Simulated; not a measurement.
An unnamed-code run. Input:

Unnamed-code input:
```yaml
crystal:
  lattice:
    - [0.0, 3.0902157749, 3.0902157749]
    - [3.0902157749, 0.0, 3.0902157749]
    - [3.0902157749, 3.0902157749, 0.0]
  atoms:
    - { symbol: Se, position: [0.75, 0.75, 0.75] }
    - { symbol: Hg, position: [0.0, 0.0, 0.0] }
kpoints:
  mp_grid: { grid: [7, 7, 7] }
hamiltonian:
  xc: hse06
  pseudopotentials: { kind: paw }
scf:
  occupations: { method: gaussian, width: 0.05 }
relax:
  f_tol: 0.01
  max_steps: 60
  cell: { stress_tol: 0.016 }
output: { eigenvalues: true }
```

Output (shortened):

```
Relaxation: its limit of steps is 60 (relax.max_steps)
Pseudopotentials: kind: paw
Pseudopotential: Se, paw, valence charge 16
Pseudopotential: Hg, paw, valence charge 20
Functional definition: HSE06
Crystal: 2 atoms, lattice volume = 59.020 Å³
Basis set: ecut = 420 eV, 1139 PW (Γ), exchange–correlation on 60×60×60 points (8 copies of the dense FFT grid, shifted against one another)
Bands: 22, of which v1, the nominal top of the filled ones, is band 18 counted from 1 (17 counted from 0)
Symmetry: 24 space group operations
Space group: F-43m (ITA 216), of the structure as read, at distance tolerance 3.9e-5 Å
k-points: 20 of 343 (time reversal used)
PAW frozen core: Se, regenerated for the run's functional, and the local potential with it
PAW frozen core: Hg, regenerated for the run's functional, and the local potential with it
Initial wavefunctions: pseudopotential atomic-orbital guess
Eigensolver: davidson
Functional: x = pbe(κ = 0.804, μ = 0.2195149727645171), c = pbe(β = 0.06672455060314922), warm-up for x = pbe(κ = 0.804, μ = 0.2195149727645171) + 0.25 (exact − pbe) at short range (hse, ω = 0.20786987370883472 Å⁻¹), c = pbe(β = 0.06672455060314922); HSE06 as …
SCF 1 converged in 9 iterations: F = -19282.944166 eV  dr2 = 2.01e-13
Crystal: 2 atoms, lattice volume = 59.020 Å³
Initial density: handed on by an earlier stage of this run
Initial wavefunctions: those handed on with the density
Functional: x = pbe(κ = 0.804, μ = 0.2195149727645171) + 0.25 (exact − pbe) at short range (hse, ω = 0.20786987370883472 Å⁻¹), c = pbe(β = 0.06672455060314922); HSE06 as pw.x's `hse` composes it (authors' and Libxc's form: `xc: wpbeh`)
Exchange kernel: α = 0.2500, screened, ω = 0.2079 Å⁻¹, Wigner–Seitz truncation, v(0) = 1046.9288 eV·Å³, q-mesh 7×7×7, nearest image of the exchange supercell L …
Frozen-core exchange: fock
SCF 2 stopped early in 6 iterations: F = -19287.807111 eV  dr2 = 1.10e-5
hybrid outer 1: dexx = +1.285e-2 eV, tail = 1.05e-4 eV
Crystal: 2 atoms, lattice volume = 59.020 Å³
Exchange kernel: α = 0.2500, screened, ω = 0.2079 Å⁻¹, Wigner–Seitz truncation, v(0) = 1046.9288 eV·Å³, q-mesh 7×7×7, nearest image of the exchange supercell L …
Frozen-core exchange: fock
SCF 3 stopped early in 6 iterations: F = -19287.807362 eV  dr2 = 5.54e-10
hybrid outer 2: dexx = +7.636e-7 eV, tail = 3.02e-8 eV, Δε = 4.82e-3 eV (about 1.30e-4 eV left of the loop's levels)
Crystal: 2 atoms, lattice volume = 59.020 Å³
Exchange kernel: α = 0.2500, screened, ω = 0.2079 Å⁻¹, Wigner–Seitz truncation, v(0) = 1046.9288 eV·Å³, q-mesh 7×7×7, nearest image of the exchange supercell L …
Frozen-core exchange: fock
SCF 4 converged in 4 iterations: F = -19287.807363 eV  dr2 = 1.61e-12
  Residual-converged pass: ⟨swp⟩=4.0  Hψ=1418  notcnv=0  max |occ|·‖R‖ = 9.1e-9 eV (tolerance 1.0e-8 eV)  dr2=1.70e-12  dr2_onsite=9.40e-14  max |Δocc| = 1.3e-13
hybrid outer 3: dexx = +7.377e-10 eV, tail = 1.55e-11 eV, Δε = 2.21e-4 eV (about 6.68e-6 eV left of the loop's levels)
the last iteration of the SCF fills more bands at one k-point than at another …
relax step   1: F+E_penalty+E_count = -19287.80736264 eV  Δ(F+E_penalty+E_count) = +0.000e0 eV  max|allowed force component| = 9.252e-17 eV/Å  Δτ_max = 0.0000 Å  P = -0.030 GPa  Ω = 59.020 Å³  (25 SCF iters, accepted)
density extrapolation: transplant  |δρ|_rms = 2.845e-2 e/Å³  SAD shift = 1.147e-3 e/Å³
Crystal: 2 atoms, lattice volume = 58.970 Å³
Exchange kernel: α = 0.2500, screened, ω = 0.2079 Å⁻¹, Wigner–Seitz truncation, v(0) = 1046.9287 eV·Å³, q-mesh 7×7×7, nearest image of the exchange supercell L …
Frozen-core exchange: fock
SCF 5 stopped early in 4 iterations: F = -19287.807382 eV  dr2 = 4.01e-8
hybrid outer 1: dexx = +1.444e-4 eV, tail = 4.63e-7 eV
Crystal: 2 atoms, lattice volume = 58.970 Å³
Exchange kernel: α = 0.2500, screened, ω = 0.2079 Å⁻¹, Wigner–Seitz truncation, v(0) = 1046.9287 eV·Å³, q-mesh 7×7×7, nearest image of the exchange supercell L …
Frozen-core exchange: fock
SCF 6 converged in 6 iterations: F = -19287.807383 eV  dr2 = 3.03e-13
  Residual-converged pass: ⟨swp⟩=4.0  Hψ=1252  notcnv=0  max |occ|·‖R‖ = 9.8e-9 eV (tolerance 1.0e-8 eV)  dr2=2.88e-13  dr2_onsite=3.21e-13  max |Δocc| = 5.3e-13
hybrid outer 2: dexx = +4.500e-9 eV, tail = 6.99e-10 eV, Δε = 2.39e-4 eV (about 1.20e-5 eV left of the loop's levels)
Crystal: 2 atoms, lattice volume = 58.970 Å³
Exchange kernel: α = 0.2500, screened, ω = 0.2079 Å⁻¹, Wigner–Seitz truncation, v(0) = 1046.9287 eV·Å³, q-mesh 7×7×7, nearest image of the exchange supercell L …
Frozen-core exchange: fock
SCF 7 converged in 2 iterations: F = -19287.807383 eV  dr2 = 1.96e-13
  Residual-converged pass: ⟨swp⟩=4.0  Hψ=1386  notcnv=0  max |occ|·‖R‖ = 7.3e-9 eV (tolerance 1.0e-8 eV)  dr2=1.79e-13  dr2_onsite=1.08e-13  max |Δocc| = 2.4e-13
hybrid outer 3: dexx = +9.095e-13 eV, tail = 5.52e-13 eV, Δε = 2.66e-6 eV (about 2.49e-7 eV left of the loop's levels), ΔF = 9.25e-18 eV/Å (tail 4.20e-6)
the last iteration of the SCF fills more bands at one k-point than at another …
relax step   2: F+E_penalty+E_count = -19287.80738286 eV  Δ(F+E_penalty+E_count) = -2.022e-5 eV  max|allowed force component| = 4.510e-17 eV/Å  Δτ_max = 0.0000 Å  P = +0.013 GPa  Ω = 58.970 Å³  energy of the carried Pulay correction = +1.763e-5 eV  (12 SCF iters, accepted)
Crystal: 2 atoms, lattice volume = 58.970 Å³
Exchange kernel: α = 0.2500, screened, ω = 0.2079 Å⁻¹, Wigner–Seitz truncation, v(0) = 1046.9287 eV·Å³, q-mesh 7×7×7, nearest image of the exchange supercell L …
Frozen-core exchange: fock
SCF 8 converged in 5 iterations: F = -19287.807370 eV  dr2 = 4.14e-13
hybrid outer 1: dexx = +7.590e-9 eV, tail = 5.10e-12 eV
Crystal: 2 atoms, lattice volume = 58.970 Å³
Exchange kernel: α = 0.2500, screened, ω = 0.2079 Å⁻¹, Wigner–Seitz truncation, v(0) = 1046.9287 eV·Å³, q-mesh 7×7×7, nearest image of the exchange supercell L …
Frozen-core exchange: fock
SCF 9 converged in 2 iterations: F = -19287.807370 eV  dr2 = 3.22e-14
  Residual-converged pass: ⟨swp⟩=3.5  Hψ=1148  notcnv=0  max |occ|·‖R‖ = 9.9e-9 eV (tolerance 1.0e-8 eV)  dr2=3.44e-14  dr2_onsite=9.98e-15  max |Δocc| = 7.5e-13
hybrid outer 2: dexx = +1.705e-13 eV, tail = 7.98e-14 eV, Δε = 1.55e-6 eV (about 1.61e-7 eV left of the loop's levels)
the last iteration of the SCF fills more bands at one k-point than at another …
relax step   3: F+E_penalty+E_count = -19287.80736989 eV  Δ(F+E_penalty+E_count) = +1.297e-5 eV  max|allowed force component| = 4.857e-17 eV/Å  Δτ_max = 0.0000 Å  P = +0.013 GPa  Ω = 58.970 Å³  stress off target by 1.31e-2 GPa  SCF on the basis re-selected at …
hybrid SCF converged: 2 outer / 7 inner (+0 warm-up), last move |dexx| = 1.71e-13 eV, tail = 7.98e-14 eV
Stability not checked (fock_operator)
Free energy (F): -19287.807370 eV
Frozen-core exchange: fock
Harris-Foulkes:  -19287.807370 eV  (|F-HF|=3.64e-12)
Internal energy: -19287.807145 eV  (E = F + TS)
E sigma→0 (E₀):  -19287.807257 eV
Entropy (-TS):   -0.000225 eV (-0.112 meV/atom)
Fermi energy:    7.594939 eV
--- Per-component energies (eV) ---
  E_band       = -990.797637
  E_kinetic    = 719.852707
  E_local      = -5892.622435  (includes V_loc(G=0)·N_el)
  E_nonlocal   = -520.344520
  E_hartree    = 2693.451089
  E_xc         = -258.538837
  E_vxc        = -285.031471  (∫ρ·V_xc dr)
  E_exx        = -145.958983  (= α·E_x^exact, valence–valence)
  E_paw        = -11777.946306  (= ΣΔE_a)
  E_vpaw       = -107.636464  (= ΣTr[D̂ρ^β])
  E_aug_tail   = 0.000342  (compensation charges beyond the density's cutoff)
  E_ewald      = -4102.797128
  E_core_change = -2.903073  (= ΣΔE_core)
  E_smearing   = -0.000225  (= −TS)
  E_closure    =  0.000000  (closes the sum)
  Σ components = -19287.807370   (vs F -19287.807370, Δ=0.00e0)
--- Forces (eV/Å), atoms counted from 1 ---
  atom   1  Se     0.00000000     0.00000000     0.00000000
  atom   2  Hg     0.00000000     0.00000000     0.00000000
  max |Σ_I F_I| component: 3.70e-17 eV/Å
--- Stress (GPa, compression-positive) ---
        0.013088       0.000000       0.000000
        0.000000       0.013088       0.000000
        0.000000       0.000000       0.013088
  P = ⅓ Tr σ = 0.0131 GPa (0.131 kbar)
  The stress holds the Pulay correction. Without it, at fixed plane waves, as pw.x and ABINIT print it: P = -0.0437 GPa
  The stress includes no estimate of the error left by incomplete SCF convergence: none is made under a hybrid functional.
--- Band table (eV; the first three rows and the last of 20) ---
  k-point 0: bands = ["-111.4177", "-58.6283", "-58.6283", "-58.6283", "-43.4756", "-43.4756", "-43.4756", "-43.4720", "-43.4720", "-6.7083", "-0.3682", "-0.3682", "-0.3682", "0.3036", "0.3036", "7.3386", "7.5797", "7.5797", "7.5797", "14.0453", "14.0453", "14.0453"]
  k-point 1: bands = ["-111.4178", "-58.6283", "-58.6283", "-58.6283", "-43.4756", "-43.4756", "-43.4756", "-43.4720", "-43.4720", "-6.6223", "-0.3322", "-0.3322", "-0.3088", "0.3015", "0.3015", "5.6776", "7.3788", "7.3788", "8.8596", "13.6322", "14.3227", "14.3227"]
  k-point 2: bands = ["-111.4178", "-58.6283", "-58.6283", "-58.6280", "-43.4757", "-43.4757", "-43.4757", "-43.4720", "-43.4720", "-6.4231", "-0.2594", "-0.2594", "-0.0563", "0.3108", "0.3108", "3.8351", "6.9642", "6.9642", "9.4665", "14.0845", "14.7262", "14.7262"]
  k-point 19: bands = ["-111.4178", "-58.6284", "-58.6281", "-58.6276", "-43.4757", "-43.4757", "-43.4757", "-43.4720", "-43.4719", "-6.0875", "-0.0914", "-0.0232", "0.2298", "0.3026", "0.8533", "2.2538", "4.7522", "5.4812", "11.8205", "13.4086", "14.9575", "16.3190"]
  band table: 22 of 22 bands, residual norms ≤ 1.0e-3 eV
--- Relaxed structure (2 steps of the walk, 2 accepted, 1 SCFs on fresh bases) ---
  F+E_penalty+E_count = -19287.80736989 eV   max|allowed force component| = 4.857e-17 eV/Å   (the final SCF, on the basis selected at the relaxed cell)
to start a new deck from the relaxed geometry:
  cell:  # Å, volume = 58.9698 Å³
    - [0.0, 3.089345706300675, 3.089345706300675]
    - [3.089345706300675, 0.0, 3.089345706300675]
    - [3.089345706300675, 3.089345706300675, 0.0]
  atoms:
    - { symbol: Se, position: [0.75, 0.75, 0.75] }
    - { symbol: Hg, position: [0.0, 0.0, 0.0] }
```

Cost: about 3 core-minutes (a rough figure) on shared cores.

The cell was relaxed with HSE06 under the symmetry of its start. Scalar-relativistic: spin–orbit coupling is off unless named, which matters more the heavier the elements.

Potentials: the later of the program's two PAW sets.

The unnamed code is a plane-wave DFT program.
